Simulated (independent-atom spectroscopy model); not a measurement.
Calculated for a thin film: kinematic factor at the mean atomic weight, Rutherford cross section in the laboratory frame with L'Ecuyer screening, area = atoms × cross section. Energy loss, isotope splitting and nuclear resonances are left out, resolution is ideal, and atoms about as light as the ion give no peak. Conditions: 2 MeV ⁴He ions, scattering angle 160°.

Q: Which composition gives this spectrum?

| energy (keV) | relative intensity |
| --- | --- |
| 1146 | 4.8 |
| 1728 | 53.5 |
| 1806 | 100.0 |

In this model the signal per atom, relative to the largest, is 0.0481 for the peak at 1146, 0.535 for the peak at 1728, 1.00 for the peak at 1806.

A. Eu₂Si₂Pd
B. EuSiPd
C. EuSi₂Pd₂
D. Eu₂Si₃Pd

A: B. Assignments: 1146 Si, 1728 Pd, 1806 Eu. Intensity over signal per atom gives Si 4.8/0.0481 ≈ 100, Pd 53.5/0.535 ≈ 100, Eu 100.0/1.00 ≈ 100, in the ratio 1 : 1 : 1.
